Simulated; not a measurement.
A starting guess for MgTiNO:

```xyz
8
Lattice="2.9889 0.0000 0.0000 0.0000 2.9889 0.0000 0.0000 0.0000 8.4540" Properties=species:S:1:pos:R:3 pbc="T T T"
Ti     0.0000     0.0000     0.0000
N      1.4945     1.4945     0.0000
Ti     1.4945     1.4945     2.1278
N      0.0000     0.0000     2.1278
Mg     0.0000     0.0000     4.2555
O      1.4945     1.4945     4.2555
Mg     1.4945     1.4945     6.3548
O      0.0000     0.0000     6.3548
```
Starting moments (μB, in the order of the atoms Ti N Ti N Mg O Mg O): 1.0 0.0 1.0 0.0 0.0 0.0 0.0 0.0.

**Question.** What pressure and largest force component does DFT-PBE with PAW potentials find here?

**Answer.** 4.2 GPa and 2.02 eV/Å.

**Question.** Cell and atoms are relaxed under the start's symmetry. What changes?

**Answer.** The volume grows by 2.5 % and the energy changes by -31 meV/atom; space group P4/nmm (from P4mm). Structure at the end of this first relaxation, on a coarse k-mesh:
```xyz
8
Lattice="2.9790 0.0000 0.0000 0.0000 2.9790 0.0000 0.0000 0.0000 8.7200" Properties=species:S:1:pos:R:3 pbc="T T T"
Ti     0.0000     0.0000     0.1059
N      1.4895     1.4895     0.0031
Ti     1.4895     1.4895     2.1034
N      0.0000     0.0000     2.2063
Mg     0.0000     0.0000     4.3874
O      1.4895     1.4895     4.3960
Mg     1.4895     1.4895     6.5420
O      0.0000     0.0000     6.5334
```

The start of the workflow was typed in or built on a structure type; neither database checked (COD, Materials Project) lists it. Its standing as an ambient phase is unchecked. The cell was relaxed with PBE under the symmetry of its start; whether a distortion lowers the energy is not shown. The workflow began spin-polarised and lost its moments.

Potentials: the earlier of the program's two PAW sets.
